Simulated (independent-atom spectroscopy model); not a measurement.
**X-ray fluorescence of NaPrTiO₄**

Material: NaPrTiO₄, density 4.898 g/cm³ (from a DFT-relaxed cell). Simulated primary fluorescence of a thick homogeneous sample (Sherman equation, xraylib cascade cross sections); no secondary enhancement or detector response. Only a fixed set of main lines is modelled (Kα, Kβ; from Sc Lℓ, Lη, Lα, Lβ1-4,6,15, Lγ1-3; from Gd Mα and Mβ, which are rough), and Siegbahn partners within 80 eV are merged at their weighted mean. Lines under 1 keV or 0.3 % are left out.

Input settings:

```yaml
task: "xrf"
elements: ["Na", "Pr", "Ti", "O"]
counts: [1, 1, 1, 4]
density: 4.898   # g/cm^3
photon_energy: 59.54   # keV
incidence_angle: 45   # deg
take_off_angle: 45   # deg
```

Conditions: 59.54 keV photons, incidence 45°, take-off 45° from the surface.

```
energy (keV)  assignment  relative intensity  depth (μm)
       5.031    Pr Lα1,2                0.45         5.0
      35.550      Pr Kα2                53.9         150
      36.026      Pr Kα1               100.0         150
      40.653      Pr Kβ3                11.6         170
      40.748      Pr Kβ1                22.6         170
      41.767      Pr Kβ2                 7.7         170
```

The depth is the 1/e sampling depth of each line in this geometry.

No peak is listed for Na, Ti, O: its lines are not excited, lie outside the range or fall under the cut.
